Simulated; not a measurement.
An input:

Input:
```yaml
crystal:
  lattice:
    - [4.00224219, 0.0, 0.0]
    - [-2.001121095, 3.4660434087, 0.0]
    - [0.0, 0.0, 13.1410645303]
  atoms:
    - { symbol: Ge, position: [0.0, 0.0, 0.4068094112] }
    - { symbol: Ge, position: [0.0, 0.0, 0.5931905888] }
    - { symbol: Ge, position: [0.0, 0.0, 0.9068094112] }
    - { symbol: Ge, position: [0.0, 0.0, 0.0931905888] }
    - { symbol: Ge, position: [0.3333333333, 0.6666666667, 0.3441167934] }
    - { symbol: Ge, position: [0.6666666667, 0.3333333333, 0.6558832066] }
    - { symbol: Ge, position: [0.6666666667, 0.3333333333, 0.8441167934] }
    - { symbol: Ge, position: [0.3333333333, 0.6666666667, 0.1558832066] }
kpoints:
  mp_grid: { grid: [8, 8, 2] }
  band_path:
    path:
      - [[0.0, 0.0, 0.0], [0.5, 0.0, 0.0], [0.3333333333, 0.3333333333, 0.0], [0.0, 0.0, 0.0], [0.0, 0.0, 0.5], [0.5, 0.0, 0.5], [0.3333333333, 0.3333333333, 0.5], [0.0, 0.0, 0.5]]  # Γ-M-K-Γ-A-L-H-A
      - [[0.5, 0.0, 0.5], [0.5, 0.0, 0.0]]  # L-M
      - [[0.3333333333, 0.3333333333, 0.5], [0.3333333333, 0.3333333333, 0.0]]  # H-K
      - [VBM, CBM]
    npoints: 12
hamiltonian:
  xc: r2scan
  pseudopotentials: { paw: { folder: ./paw }, kind: paw }
scf:
  n_extra_bands: 16
  convergence: { dr2_threshold: 0.0000000001 }
  occupations: { method: fixed }
checkpoint: { write: static.run }
output:
  forces: true
  stress: true
  eigenvalues: true
  cutoff_correction: 700 eV
  dos:
    e_range: [-15.0, 12.0]
    de: 0.05
    nscf_kmesh: { grid: [12, 12, 4] }
    projected: { site_lists: { cell: [Ge] } }
```

Q: How many symmetry operations and irreducible k-points will the run report?

A: 24 operations, 20 of 128 k-points.

Q: With a cutoff of 500 eV, how many plane waves at Γ?

A: 4673.

It took about 4 core-minutes (a rough figure) on shared server cores.

Space group P6_3/mmc. The first step of the workflow began from a Materials Project structure, measured or hypothetical; the Crystallography Open Database copy checked does not list it. It is not the phase usual at ambient conditions (space group No. 227). The r²SCAN relaxation kept the symmetry of its start; of distortions, only those at the zone centre were tested.

Potentials: the earlier of the program's two PAW sets. The files were generated under PBE; for other functionals the program regenerates the frozen cores, and for LDA and PBEsol the local potential too.

The program is a plane-wave DFT code.
